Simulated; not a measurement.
GeIr:
Space group Pnma (No. 62); a = 5.5709 Å, b = 3.5693 Å, c = 6.2877 Å, α = 90.00°, β = 90.00°, γ = 90.00°

| atom | site | symmetry | x | y | z |
|---|---|---|---|---|---|
| Ge | 4c | .m. | 0.1936 | 0.2500 | 0.4220 |
| Ir | 4c | .m. | 0.0013 | 0.2500 | 0.7905 |

Relaxed with r²SCAN.

**Question.** Which orbitals make up the states near the Fermi level at the r²SCAN level (PAW)?

**Answer.** Within 0.5 eV of the Fermi level: Ir 5d 63 %, Ge 4p 26 %, Ge 4s 5 %. Projections are on Löwdin-orthogonalised atomic valence shells; empty p or d shells of many metals are not among them.

**Question.** Tabulate the density of states.

**Answer.** States/eV per cell of 8 atoms, in 0.25 eV bins, energy from the Fermi level.

```csv
E (eV),total,Ir 5d,Ge 4p,Ge 4s
-7.85,0.00,0.00,0.00,0.00
-7.60,0.00,0.00,0.00,0.00
-7.35,0.01,0.00,0.01,0.00
-7.10,0.74,0.26,0.32,0.04
-6.85,1.80,0.59,0.79,0.09
-6.60,2.32,0.75,1.06,0.13
-6.35,2.88,1.00,1.32,0.16
-6.10,4.01,1.58,1.78,0.20
-5.85,5.43,2.28,2.40,0.22
-5.60,4.25,1.88,1.86,0.15
-5.35,4.44,2.21,1.74,0.16
-5.10,3.73,2.10,1.25,0.15
-4.85,5.68,3.67,1.62,0.13
-4.60,10.24,7.24,2.45,0.14
-4.35,9.20,6.70,2.01,0.11
-4.10,9.02,6.62,2.02,0.09
-3.85,5.94,4.34,1.33,0.08
-3.60,7.88,5.67,1.81,0.14
-3.35,5.30,3.79,1.20,0.11
-3.10,8.85,6.60,1.72,0.21
-2.85,8.73,6.64,1.59,0.17
-2.60,8.35,6.25,1.61,0.15
-2.35,8.71,6.71,1.54,0.12
-2.10,7.20,5.75,1.12,0.07
-1.85,7.58,5.99,1.21,0.08
-1.60,6.28,5.37,0.63,0.05
-1.35,8.33,7.44,0.55,0.06
-1.10,8.84,7.87,0.54,0.11
-0.85,5.98,5.18,0.46,0.12
-0.60,5.10,3.98,0.76,0.13
-0.35,4.96,3.50,1.01,0.21
-0.10,4.67,2.89,1.29,0.23
0.15,3.42,1.92,1.08,0.21
0.40,1.88,1.00,0.64,0.13
0.65,1.15,0.60,0.39,0.08
0.90,1.07,0.53,0.38,0.08
1.15,1.05,0.50,0.38,0.09
1.40,1.16,0.54,0.41,0.12
1.65,2.58,1.41,0.68,0.32
1.90,4.06,2.39,1.02,0.45
2.15,3.47,1.70,1.10,0.47
2.40,3.15,1.36,1.11,0.47
2.65,2.95,1.12,1.17,0.44
2.90,2.70,0.96,1.15,0.38
3.15,2.52,0.86,1.08,0.37
3.40,3.16,1.07,1.25,0.49
3.65,3.60,1.16,1.45,0.50
3.90,3.90,1.12,1.78,0.54
4.15,3.56,0.91,1.67,0.50
4.40,3.50,0.80,1.52,0.41
4.65,4.60,1.00,2.04,0.41
```

The first step of the workflow began from a Materials Project structure, measured or hypothetical; the Crystallography Open Database files this formula in space group No. 62, but the cells were not matched. Its standing as an ambient phase is unchecked. The cell keeps a stress of up to 0.2 GPa. The r²SCAN relaxation kept the symmetry of its start; whether a distortion lowers the energy is not shown. The run is not spin-polarised. Scalar-relativistic: spin–orbit coupling is off unless named, which matters more the heavier the elements.

Potentials: the later of the program's two PAW sets.
